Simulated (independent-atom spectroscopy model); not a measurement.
# LuZnCuAs₂: ion backscattering

Material: LuZnCuAs₂, density 7.816 g/cm³ (from a DFT-relaxed cell). Calculated for a thin film: kinematic factor at the mean atomic weight, Rutherford cross section in the laboratory frame with L'Ecuyer screening, area = atoms × cross section. Energy loss, isotope splitting and nuclear resonances are left out, resolution is ideal, and atoms about as light as the ion give no peak.

Conditions: 2 MeV ⁴He ions, scattering angle 170°.

```tsv
energy (keV)	assignment	relative intensity	kinematic factor	cross section (b/sr)
1557	Cu	16.7	0.7785	1.09
1568	Zn	17.9	0.7840	1.17
1617	As	43.4	0.8087	1.42
1826	Lu	100.0	0.9132	6.53
```

Q: How do the shares of the listed intensity compare with the atomic fractions?

A: Lu: 56.2 % of the intensity, 20.0 % of the atoms; As: 24.4 % of the intensity, 40.0 % of the atoms; Zn: 10.1 % of the intensity, 20.0 % of the atoms; Cu: 9.4 % of the intensity, 20.0 % of the atoms. The Rutherford cross section grows roughly as Z².
